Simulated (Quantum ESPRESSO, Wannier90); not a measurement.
Tight-binding from DFT: SnS2 monolayer

Structure: Materials Project mp-9984, symmetrised, not relaxed again. Method: PBEsol plane waves in Quantum ESPRESSO 7.5 (PseudoDojo norm-conserving files, 58 Ry, no spin polarisation, no spin-orbit coupling), Bloch states on a 12×12×1 mesh through Γ, Wannier90 4.0.1. Density: 12×12×1 mesh, cold smearing 0.01 Ry. The layer is cut from the bulk entry, unrelaxed, and repeats every 16.9 Å along c. Spin-orbit coupling is left out although heavy elements are present.

```
begin unit_cell_cart
ang
    3.6758497919    0.0000000000    0.0000000000
   -1.8379248960    3.1833793003    0.0000000000
    0.0000000000    0.0000000000   16.9219867495
end unit_cell_cart
mp_grid = 12 12 1
```

Q: Which shells of neighbouring k-points and which b-vectors and weights does Wannier90 pick for this cell and mesh?

A: 
```
 *---------------------------------- K-MESH ----------------------------------*
 +----------------------------------------------------------------------------+
 |                    Distance to Nearest-Neighbour Shells                    |
 |                    ------------------------------------                    |
 |          Shell             Distance (Ang^-1)          Multiplicity         |
 |          -----             -----------------          ------------         |
 |             1                   0.164479                      6            |
 |             2                   0.284886                      6            |
 |             3                   0.328958                      6            |
 |             4                   0.371303                      2            |
 |             5                   0.406103                     12            |
 |             6                   0.435170                     12            |
 |             7                   0.468002                     12            |
 |             8                   0.493437                      6            |
       ... (lines left out)
 +----------------------------------------------------------------------------+
 | The b-vectors are chosen automatically                                     |
 | SVD found small singular value, Rejecting this shell and trying the next   |
 | The following shells are used:                       1,  4                 |
 +----------------------------------------------------------------------------+
 |                        Shell   # Nearest-Neighbours                        |
 |                        -----   --------------------                        |
 |                          1               6                                 |
 |                          2               2                                 |
 +----------------------------------------------------------------------------+
 | Completeness relation is fully satisfied [Eq. (B1), PRB 56, 12847 (1997)]  |
 +----------------------------------------------------------------------------+
 |                  b_k Vectors (Ang^-1) and Weights (Ang^2)                  |
 |                  ----------------------------------------                  |
 |            No.         b_k(x)      b_k(y)      b_k(z)        w_b           |
 |            ---        --------------------------------     --------        |
 |             1         0.000000    0.164479    0.000000    12.321350        |
 |             2         0.142443    0.082239    0.000000    12.321350        |
 |             3         0.000000   -0.164479    0.000000    12.321350        |
 |             4         0.142443   -0.082239    0.000000    12.321350        |
 |             5        -0.142443   -0.082239    0.000000    12.321350        |
 |             6        -0.142443    0.082239    0.000000    12.321350        |
 |             7         0.000000    0.000000    0.371303     3.626711        |
 |             8         0.000000    0.000000   -0.371303     3.626711        |
```
